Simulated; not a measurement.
Input and command of a calculation (plane waves; scalar-relativistic PAW potentials unless the input names others):

```yaml
crystal:
  lattice:
    - [1.9743524319, 1.139892908, 3.4109355999]
    - [-1.9743524319, 1.139892908, 3.4109355999]
    - [0.0, -2.279785816, 3.4109355999]
  atoms:
    - { symbol: Ca, position: [0.0, 0.0, 0.0] }
    - { symbol: Ni, position: [0.5, 0.5, 0.5] }
basis:
  ecutwfc: 420
kpoints:
  mp_grid: { grid: [24, 24, 24] }
hamiltonian:
  xc: pbe
scf:
  occupations: { method: gaussian, width: 0.1 }
  max_iter: 2
output:
  forces: true
  eigenvalues: true
  stress: true
```

```bash
dft run input.yaml --threads 1 --pin off --max-ram 2560MiB --backend cpu --events-out ev --progress --plain --runs-dir out
```

Abridged log:
```
Pseudopotentials: kind: paw
Pseudopotential: Ca, paw, valence charge 10, recommended cutoff 420 eV (normal)
Pseudopotential: Ni, paw, valence charge 18, recommended cutoff 420 eV (normal)
Functional definition: PBE
Crystal: 2 atoms, lattice volume = 46.059 Å³
Basis set: ecut = 420 eV, 911 PW (Γ), exchange–correlation on 60×60×60 points (8 copies of the dense FFT grid, shifted against one another)
Bands: 18, of which v1, the nominal top of the filled ones, is band 14 counted from 1 (13 counted from 0)
Symmetry: 12 space group operations
Space group: R-3m (ITA 166), of the structure as read, at distance tolerance 3.6e-5 Å
k-points: 1313 of 13824
Initial density: superposition of atomic densities (neutral atoms: chi_scale 0, normalization atom), corrected by the library's trained network
Initial wavefunctions: pseudopotential atomic-orbital guess
Functional: x = pbe(κ = 0.804, μ = 0.21951497), c = pbe(β = 0.06672455)
SCF iter   1: F=—  HF=-7656.038959 eV  |F-HF|=—  |Δ(HF+E_count)|=         —  Δρ=1.93e-2  dr2=1.57e-1  ethr=1.77e-3  ⟨swp⟩=4.3  Hψ=280640  notcnv=0
SCF iter   2: F=—  HF=-7656.028041 eV  |F-HF|=—  |Δ(HF+E_count)|=   1.09e-2  Δρ=5.98e-3  dr2=2.15e-2  ethr=5.62e-4  ⟨swp⟩=3.3  Hψ=139941  notcnv=0
```

Q: What is wrong with this input?

A: The fault is too few SCF iterations (scf.max_iter: not typed → 2, the first being the value of the sound run). Setting it back cures it. The log, from which this was withheld above, says: «Error: did not converge after 2 iterations: dr2 = 2.15e-2 (threshold 1.00e-7), under the density mixer `msr1`, which `scf.mixing.algorithm: auto` chose by the deck's other keys (type `scf.mixing.algorithm: msr1` to keep it); raise `scf.max_iter`, which need not help a stalled SCF, or adjust the mixing (`scf.mixing`) or, under a smearing, its width (`scf.occupations.width` …» The run stopped without converging. A reference run on usual settings, whose relaxation ended at this geometry, converged, and the end of its own relaxation has pressure 0.00 GPa, largest force 0.000 eV/Å, no gap on the mesh.

The run took 33 s on 1 thread of Intel(R) Xeon(R) Platinum 8375C CPU @ 2.90GHz (Ice Lake), on a shared host, peak memory 1 GiB.